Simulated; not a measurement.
**Data sheet: CaO (DFT)**

CaO:
```cif
data_Ca2O2
_chemical_formula_sum 'Ca2 O2'
_space_group_name_H-M_alt 'P4/nmm :1'
_space_group_IT_number 129
_space_group_name_Hall 'P 4ab 2ab -1ab'
_cell_length_a 4.24191
_cell_length_b 4.24191
_cell_length_c 3.40002
_cell_angle_alpha 90.000
_cell_angle_beta 90.000
_cell_angle_gamma 90.000
loop_
_space_group_symop_operation_xyz
  'x, y, z'
  '-y+1/2, x+1/2, z'
  '-x, -y, z'
  'y+1/2, -x+1/2, z'
  'x+1/2, -y+1/2, -z'
  '-y, -x, -z'
  '-x+1/2, y+1/2, -z'
  'y, x, -z'
  '-x+1/2, -y+1/2, -z'
  'y, -x, -z'
  'x+1/2, y+1/2, -z'
  '-y, x, -z'
  '-x, y, z'
  'y+1/2, x+1/2, z'
  'x, -y, z'
  '-y+1/2, -x+1/2, z'
loop_
_atom_site_label
_atom_site_type_symbol
_atom_site_symmetry_multiplicity
_atom_site_Wyckoff_symbol
_atom_site_fract_x
_atom_site_fract_y
_atom_site_fract_z
_atom_site_occupancy
Ca1 Ca 2 c 0.50000 0.00000 0.25041 1
O1 O 2 a 0.00000 0.00000 0.00000 1
```

Space group P4/nmm (No. 129); conventional cell a = b = 4.2419 Å, c = 3.4000 Å, α = β = γ = 90.00°.

Method: DFT-PBE with PAW potentials. Geometry: relaxed at this level of theory. Other levels are named where they apply.

### Cell and energy

```yaml
volume_per_atom: 15.29 Å³
density: 3.04 g/cm³
Formation energy from the elements (no fitted shifts): -2571 meV/atom
```

### Electronic structure

```yaml
band_gap: 2.57 eV (indirect)
valence_band_maximum: on the M–Γ line, 58 % of the way from M
conduction_band_minimum: at Γ
smallest_direct_gap_on_the_standard_path: 2.70 eV
electron_effective_mass: 0.40, 0.43, 0.43 mₑ (principal values)
hole_effective_mass: 0.81, 2.6, 2.8 mₑ (principal values)
```

### Mechanics

```yaml
Bulk modulus (Birch–Murnaghan fit): 18.7 GPa
Pressure derivative B′: 8.9
```

The start of the workflow was typed in or built on a structure type; neither database checked (COD, Materials Project) lists it. It is not the phase usual at ambient conditions (space group No. 225). The PBE relaxation kept the symmetry of its start; whether a distortion lowers the energy is not shown. The references are the lowest solids computed at this level, not always the standard phases (solids in place of the gases).

Potentials: the earlier of the program's two PAW sets.
